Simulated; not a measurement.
AgRh$_{2}$:
```xyz
3
Lattice="4.5145 0.0000 0.0000 -2.2573 3.9097 0.0000 0.0000 0.0000 26.0000" Properties=species:S:1:pos:R:3 pbc="T T F"
Ag     0.0000     0.0000    13.0000
Rh     0.0000     2.6065    13.0000
Rh     2.2573     1.3032    13.0000
```
The run is spin-polarised; directions of the spins, atom by atom: 0 ↑ ↑.
The layer is periodic in x and y and isolated along z.

Relaxed with r²SCAN+D4.

### Question
Tabulate the total density of states from r²SCAN+D4 (plane waves, PAW).

### Answer
States/eV per cell of 3 atoms, means over 0.25 eV bins, energy of the bin centre from the Fermi level.

```
E (eV)  total
------  -----
-6.20    0.00
-5.95    1.04
-5.70    3.18
-5.45    3.91
-5.20    3.93
-4.95    5.51
-4.70    4.85
-4.45    4.44
-4.20    8.97
-3.95    4.18
-3.70    0.00
-3.45    2.53
-3.20    3.87
-2.95    6.47
-2.70    5.17
-2.45    4.26
-2.20    5.19
-1.95    5.13
-1.70    6.08
-1.45    9.86
-1.20    5.79
-0.95    4.26
-0.70    6.79
-0.45    5.54
-0.20    4.18
0.05     2.69
0.30     2.03
0.55     7.24
0.80     1.20
1.05     0.84
1.30     1.00
1.55     1.06
1.80     0.95
2.05     0.97
2.30     1.00
2.55     1.05
2.80     1.11
3.05     1.29
3.30     1.14
3.55     1.36
3.80     1.35
4.05     1.22
4.30     1.21
4.55     1.23
4.80     1.18
```

Space group P6/mmm. The layer was typed in or built on a layer type; whether it exists free-standing was not checked. It is flat by the symmetry kept. The cell was relaxed with r²SCAN+D4 under the symmetry of its start; whether a distortion lowers the energy is not shown. Spin order of the final state: ferromagnetic, not a proven ground state; a start with antiparallel Rh moments lost them and ended higher in energy. Other orbital occupations within this spin state were not tried. The pairwise dispersion correction was not fitted to metals. Spin–orbit coupling is left out wherever it is not named.

Potentials: the later of the program's two PAW sets.
